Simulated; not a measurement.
Problem. CoBr2 (CdI2 type, P-3m1) is relaxed with PBE in a plane-wave PAW code. What lattice parameters of the conventional cell result?

Solution. a = 3.751 Å, c = 7.084 Å.

Problem. Give the free coordinates with the occupied sites.

Solution. In one choice of origin and axes:

```json
[
 {"atom": "Co", "site": "1a", "symmetry": "-3m.", "x": "0.0000", "y": "0.0000", "z": "0.0000"},
 {"atom": "Br", "site": "2d", "symmetry": "3m.", "x": "0.3333", "y": "0.6667", "z": "0.2009"}
]
```

Problem. Is it a metal or does it have a gap at this level?

Solution. A gap of 0.39 eV.

The first step of the workflow began from a Materials Project structure, measured or hypothetical; the Crystallography Open Database files this formula in space group No. 164, but the cells were not matched. Its standing as an ambient phase is unchecked. The PBE relaxation kept the symmetry of its start; whether a distortion lowers the energy is not shown. Spin order of the final state: ferromagnetic, chosen from 5 collinear starts compared on coarse meshes (ties went to the first, and starts can fall back to one state), not a proven ground state. The volume lies over 15 % above that of the usual cell of this phase: another minimum, or an error of the functional. No Hubbard U is applied. A crystal of weakly bound layers computed without a dispersion correction: the cell and the soft elastic constants depend strongly on that. Scalar-relativistic: spin–orbit coupling is off unless named, which matters more the heavier the elements.

Potentials: the later of the program's two PAW sets.
